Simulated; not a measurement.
LuAlN2:
```yaml
crystal:
  lattice:
    - [3.39801, 0.00000, 0.00000]
    - [-1.69901, 2.94276, 0.00000]
    - [0.00000, 0.00000, 5.34423]
  atoms:
    - { symbol: Lu, position: [0.33333, 0.66667, 0.99434] }
    - { symbol: N, position: [0.33333, 0.66667, 0.41375] }
    - { symbol: Al, position: [0.66667, 0.33333, 0.50641] }
    - { symbol: N, position: [0.66667, 0.33333, 0.85550] }
```

Relaxed with PBEsol. Special points in fractions of this cell's reciprocal vectors: Γ (0.000, 0.000, 0.000); M (0.500, 0.000, 0.000); K (0.333, 0.333, 0.000); A (0.000, 0.000, 0.500); L (0.500, 0.000, 0.500); H (0.333, 0.333, 0.500).

Problem. List the band energies nearest the valence-band maximum at these points for PBEsol with spin–orbit coupling (plane waves, PAW).

Solution. In eV from the valence-band maximum; about four levels below and three above (degenerate sets whole), none deeper than 8.9 eV; points with the same levels are listed once.

| k | below | above |
|---|---|---|
| Γ | -0.98 -0.98 -0.75 -0.75 | 2.01 2.01 5.98 5.98 |
| M | -0.73 -0.73 -0.48 -0.48 | 3.35 3.35 4.15 4.15 |
| K | -1.32 -1.11 -0.40 -0.29 | 2.92 3.05 4.89 |
| A | -0.99 -0.99 -0.96 -0.96 | 3.58 3.58 5.11 5.11 |
| L | -0.52 -0.52 -0.26 -0.26 | 3.41 3.41 3.91 3.91 |
| H | -1.02 -0.90 -0.14 0.00 | 2.91 2.94 4.12 |

Space group P3m1. The start of the workflow was typed in or built on a structure type; neither database checked (COD, Materials Project) lists it. Whether it is the stable phase at ambient conditions was not checked. The cell was relaxed with PBEsol under the symmetry of its start; whether a distortion lowers the energy is not shown.

Potentials: the earlier of the program's two PAW sets. The files were generated under PBE; for other functionals the program regenerates the frozen cores, and for LDA and PBEsol the local potential too.
